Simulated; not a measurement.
Input:

Input:
```yaml
crystal:
  lattice:
    - [2.8464244712, 0.0, 0.0]
    - [0.0, 4.6293254764, 0.0]
    - [0.0, 0.0, 4.0242058543]
  atoms:
    - { symbol: B, position: [0.0, 0.8041509956, 0.362571993] }
    - { symbol: B, position: [0.0, 0.1958490044, 0.362571993] }
    - { symbol: B, position: [0.5, 0.6958490044, 0.637428007] }
    - { symbol: B, position: [0.5, 0.3041509956, 0.637428007] }
    - { symbol: Ru, position: [0.0, 0.0, 0.84872781] }
    - { symbol: Ru, position: [0.5, 0.5, 0.15127219] }
kpoints:
  mp_grid: { grid: [14, 9, 10] }
basis: { xc_grid: 2 }
hamiltonian:
  xc: pbesol
  pseudopotentials: { kind: paw }
scf:
  occupations: { method: gaussian, width: 0.05 }
relax:
  f_tol: 0.002
  max_steps: 60
  cell: { stress_tol: 0.03 }
output: { eigenvalues: true }
```

Output (shortened):

```
Pseudopotential: B, paw, valence charge 3
Pseudopotential: Ru, paw, valence charge 16
Functional definition: PBEsol
Crystal: 6 atoms, lattice volume = 53.027 Å³
Basis set: ecut = 420 eV, 1051 PW (Γ), exchange–correlation on 40×64×54 points (8 copies of the dense FFT grid, shifted against one another)
Bands: 28, of which v1, the nominal top of the filled ones, is band 22 counted from 1 (21 counted from 0)
Symmetry: 8 space group operations
Space group: Pmmn (ITA 59), of the structure as read, at distance tolerance 3.8e-5 Å
k-points: 240 of 1260
SCF 1 converged in 6 iterations: F = -12245.600283 eV  dr2 = 7.28e-8
relax step   1: F+E_penalty+E_count = -12245.60028323 eV  Δ(F+E_penalty+E_count) = +0.000e0 eV  max|allowed force component| = 2.248e-2 eV/Å  Δτ_max = 0.0000 Å  P = -0.016 GPa  Ω = 53.027 Å³  (6 SCF iters, dr2 threshold 1.00e-7 eV, accepted)
Crystal: 6 atoms, lattice volume = 53.040 Å³
Basis set: ecut = 420 eV, 1043 PW (Γ), exchange–correlation on 40×64×54 points (8 copies of the dense FFT grid, shifted against one another)
SCF 2 converged in 6 iterations: F = -12245.600373 eV  dr2 = 4.50e-12
relax step   2: F+E_penalty+E_count = -12245.60037293 eV  Δ(F+E_penalty+E_count) = -8.970e-5 eV  max|allowed force component| = 7.278e-3 eV/Å  Δτ_max = 0.0007 Å  P = -0.014 GPa  Ω = 53.040 Å³  energy of the carried Pulay correction = -1.513e-5 eV  (6 SCF …
Crystal: 6 atoms, lattice volume = 53.036 Å³
SCF 3 converged in 6 iterations: F = -12245.600383 eV  dr2 = 5.00e-13
relax step   3: F+E_penalty+E_count = -12245.60038328 eV  Δ(F+E_penalty+E_count) = -1.035e-5 eV  max|allowed force component| = 4.265e-3 eV/Å  Δτ_max = 0.0001 Å  P = +0.007 GPa  Ω = 53.036 Å³  energy of the carried Pulay correction = -1.060e-5 eV  (6 SCF …
Crystal: 6 atoms, lattice volume = 53.034 Å³
SCF 4 converged in 6 iterations: F = -12245.600372 eV  dr2 = 1.72e-11
relax step   4: F+E_penalty+E_count = -12245.60037224 eV  Δ(F+E_penalty+E_count) = +1.104e-5 eV  max|allowed force component| = 6.177e-3 eV/Å  Δτ_max = 0.0007 Å  P = +0.038 GPa  Ω = 53.034 Å³  energy of the carried Pulay correction = -8.062e-6 eV  (6 SCF …
Crystal: 6 atoms, lattice volume = 53.038 Å³
SCF 5 converged in 6 iterations: F = -12245.600383 eV  dr2 = 9.49e-12
relax step   5: F+E_penalty+E_count = -12245.60038266 eV  Δ(F+E_penalty+E_count) = +6.136e-7 eV  max|allowed force component| = 3.819e-4 eV/Å  Δτ_max = 0.0003 Å  P = -0.006 GPa  Ω = 53.038 Å³  energy of the carried Pulay correction = -1.336e-5 eV  (6 SCF iters, accepted)
Crystal: 6 atoms, lattice volume = 53.038 Å³
SCF 6 converged in 8 iterations: F = -12245.600395 eV  dr2 = 1.21e-16
relax step   6: F+E_penalty+E_count = -12245.60039474 eV  Δ(F+E_penalty+E_count) = -1.208e-5 eV  max|allowed force component| = 3.784e-4 eV/Å  Δτ_max = 0.0000 Å  P = -0.005 GPa  Ω = 53.038 Å³  stress off target by 9.94e-3 GPa  SCF on the basis re-selected at …
SCF converged after 8 iterations
Stability not checked: this state was not tested for a lower state beside it, because too few of the mixer's solves of this state at the end of the SCF gave a …
Free energy (F): -12245.600395 eV
Harris-Foulkes:  -12245.600395 eV  (|F-HF|=1.82e-12)
Internal energy: -12245.598546 eV  (E = F + TS)
E sigma→0 (E₀):  -12245.599470 eV
Entropy (-TS):   -0.001849 eV (-0.308 meV/atom)
Fermi energy:    17.906625 eV
--- Per-component energies (eV) ---
  E_band       = -182.609645
  E_kinetic    = 1226.399261
  E_local      = -3378.506871  (includes V_loc(G=0)·N_el)
  E_nonlocal   = 734.352731
  E_hartree    = 1161.872368
  E_xc         = -509.840333
  E_vxc        = -633.736597  (∫ρ·V_xc dr)
  E_paw        = -7100.425387  (= ΣΔE_a)
  E_vpaw       = -454.862468  (= ΣTr[D̂ρ^β])
  E_aug_tail   = -0.000439  (compensation charges beyond the density's cutoff)
  E_ewald      = -4380.015312
  E_core_change = 0.565436  (= ΣΔE_core)
  E_smearing   = -0.001849  (= −TS)
  E_closure    =  0.000000  (closes the sum)
  Σ components = -12245.600395   (vs F -12245.600395, Δ=0.00e0)
--- Forces (eV/Å), atoms counted from 1 ---
  atom   1  B      0.00000000     0.00033935    -0.00008938
  atom   2  B      0.00000000    -0.00033935    -0.00008938
  atom   3  B      0.00000000    -0.00033935     0.00008938
  atom   4  B      0.00000000     0.00033935     0.00008938
  atom   5  Ru     0.00000000     0.00000000    -0.00037841
  atom   6  Ru     0.00000000     0.00000000     0.00037841
  max |Σ_I F_I| component: 0.0 eV/Å
--- Stress (GPa, compression-positive) ---
       -0.009939       0.000000       0.000000
        0.000000      -0.003853       0.000000
        0.000000       0.000000      -0.002421
  P = ⅓ Tr σ = -0.0054 GPa (-0.054 kbar)
--- Band table (eV; the first three rows and the last of 240) ---
  k-point 0: bands = ["-55.6079", "-55.5747", "-25.9136", "-25.8722", "-25.7104", "-25.4627", "-25.4064", "-25.3379", "3.7984", "7.9409", "8.8797", "11.0038", "11.4496", "12.5999", "13.3978", "13.8682", "13.8798", "14.6134", "14.8393", "15.7195", "16.1012", …
  k-point 1: bands = ["-55.6078", "-55.5747", "-25.9136", "-25.8739", "-25.7097", "-25.4634", "-25.4060", "-25.3382", "3.8828", "8.0298", "8.7988", "10.8482", "11.4820", "12.8038", "13.4019", "13.6774", "13.9215", "14.4526", "14.7589", "15.8085", "16.1319", …
  k-point 2: bands = ["-55.6076", "-55.5748", "-25.9132", "-25.8785", "-25.7080", "-25.4653", "-25.4052", "-25.3388", "4.1238", "8.2555", "8.6120", "10.4524", "11.5380", "13.3186", "13.3672", "13.4435", "14.0779", "14.1233", "14.4849", "15.8696", "16.1368", …
  k-point 239: bands = ["-55.5621", "-55.5621", "-25.8666", "-25.8666", "-25.7374", "-25.7374", "-25.5143", "-25.5143", "8.3880", "8.3880", "9.0294", "9.0294", "11.0836", "11.0836", "13.5520", "13.5520", "14.4735", "14.4735", "14.8511", "14.8511", "15.3643", …
--- Relaxed structure (5 steps of the walk, 4 accepted, 1 SCFs on fresh bases) ---
  F+E_penalty+E_count = -12245.60039474 eV   max|allowed force component| = 3.784e-4 eV/Å   (the final SCF, on the basis selected at the relaxed cell)
  cell:  # Å, volume = 53.0385 Å³
    - [2.8494265950609683, 0.0, -1.6405431498800195e-19]
    - [0.0, 4.625518201078032, 0.0]
    - [-2.3193601006373093e-19, 0.0, 4.024139712140182]
  atoms:
    - { symbol: B, position: [0.0, 0.803927004896531, 0.3625362236670759] }
    - { symbol: B, position: [0.0, 0.19607299510346882, 0.3625362236670759] }
    - { symbol: B, position: [0.49999999999999994, 0.6960729951034689, 0.6374637763329242] }
    - { symbol: B, position: [0.49999999999999994, 0.3039270048965311, 0.6374637763329242] }
    - { symbol: Ru, position: [0.0, 0.0, 0.8485855032355033] }
    - { symbol: Ru, position: [0.49999999999999994, 0.49999999999999994, 0.15141449676449675] }
```

Cost: roughly 80 core-seconds on shared cores.

The first step of the workflow began from a Materials Project structure, measured or hypothetical; the Crystallography Open Database files this formula in space group No. 59, but the cells were not matched. Whether it is the stable phase at ambient conditions was not checked. The cell was relaxed with PBEsol under the symmetry of its start; whether a distortion lowers the energy is not shown. The run is not spin-polarised. Spin–orbit coupling is left out wherever it is not named.

Potentials: the later of the program's two PAW sets.

The program is a plane-wave DFT code.
